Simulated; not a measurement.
Simulated. Plane-wave DFT: natural occupations of the f shells on orthogonalised atomic orbitals at the end of the run, rising, by spin; atoms or cell relaxed as the task says.

```
cell
1.0
     2.2885   -8.5578    0.0000
     2.2885    8.5578    0.0000
     0.0000    0.0000    7.3299
Eu In Ir
2 8 2
Direct
  0.6252 0.3748 0.2500
  0.3748 0.6252 0.7500
  0.8141 0.1859 0.0448
  0.1859 0.8141 0.5448
  0.1859 0.8141 0.9552
  0.8141 0.1859 0.4552
  0.4346 0.5654 0.2500
  0.5654 0.4346 0.7500
  0.0000 0.0000 0.0000
  0.0000 0.0000 0.5000
  0.2809 0.7191 0.2500
  0.7191 0.2809 0.7500
```

Starting moments (μB): Eu number 1 7.43, Eu number 2 7.43; others 0.

| quantity | value |
| --- | --- |
| cell charge | 0 e |
| spin | collinear |
| scf start | atoms |
| lower state search | off |
| functional | PBE |
| wave cutoff | 420 eV |
| k mesh | 8, 8, 4 |
| k shift | 0, 0, 0 mesh steps |
| gaussian smearing | 0.05 eV |
| task | relax cell and atoms |

**Question.** How are the f shells occupied at the end?

**Answer.** 

```tsv
shell atom	shell element	shell spin	shell occupation 1 (e)	shell occupation 2 (e)	shell occupation 3 (e)	shell occupation 4 (e)	shell occupation 5 (e)	shell occupation 6 (e)	shell occupation 7 (e)
1	Eu	up	0.95	0.96	0.97	0.97	0.97	0.98	0.98
1	Eu	down	0	0	0	0	0	0	0
2	Eu	up	0.95	0.96	0.97	0.97	0.97	0.98	0.98
2	Eu	down	0	0	0	0	0	0	0
```

Caveats: 4f shell without a U, which puts 4f levels too near the Fermi level; occupations loosely converged; open f or d shells may hold a state above the lowest.

The PBE cell relaxation behind this (12 atoms in its input) took 7.6 min on 8 threads of Arm Neoverse V2, with a peak memory of 3.5 GiB. Launch command: `dft run input.yaml --threads 8 --pin off --max-ram 14336MiB --backend cpu --events-out ev --progress --plain --runs-dir out`. The host was shared with other jobs. The program was a development build.
